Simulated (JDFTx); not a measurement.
| Property | Value |
|---|---|
| surface | Tl(110) |
| bulk | Tl, Im-3m, lattice of mp-39 (not re-optimised) |
| slab | 4 atoms in 4 planes, 1x1, 8.3 Å between the outermost planes |
| in-plane cell | 3.388 × 3.388 Å, 10.82 Å² |
| cell height | 24.3 Å |
| sampling | 6×6×1 k mesh, Fermi smearing 0.01 Ha, no spin polarisation |

This isn't the element's usual form at ambient conditions.

Method: PBE, GBRV ultrasoft potentials, plane waves to 20/100 Ha, in a modified build of JDFTx. Vacuum. The outer atoms relax from bulk positions, keeping the cell's symmetry; the lattice is not PBE's own optimum in this code, and that strain can shift the moves by a few hundredths of an ångström. Input:

```
lattice \
  6.4021704832 -2.1340568277 0.0000000000 \
  0.0000000000 6.0360242168 0.0000000000 \
  0.0000000000 0.0000000000 45.9203448284
coords-type Lattice
ion Tl 0.5000000000 0.5000000000 -0.1707527570 1
ion Tl 0.0000000000 0.0000000000 -0.0569175860 0
ion Tl 0.5000000000 0.5000000000 0.0569175860 0
ion Tl 0.0000000000 0.0000000000 0.1707527570 1
ion-species pseudo/tl_pbe_v1.2.upf
elec-cutoff 20 100
elec-ex-corr gga-PBE
coulomb-interaction Slab 001
coulomb-truncation-embed 0 0 0
kpoint-folding 6 6 1
elec-smearing Fermi 0.01
lcao-params 10
elec-n-bands 37
electronic-scf nIterations 100 energyDiffThreshold 1e-07
ionic-minimize nIterations 10 energyDiffThreshold 1e-5 knormThreshold 4e-4
dump-name vac.$VAR
dump End State Ecomponents EigStats BandEigs Forces ElecDensity IonicPositions Fillings Kpoints Dtot
```

Question: How far do the free atoms of the upper face move along the normal, and how much energy is released?

Answer: Tl (atom 4) 0.07 Å (positive: outward). The free energy falls by 0.004 eV per cell, 3 mJ/m².
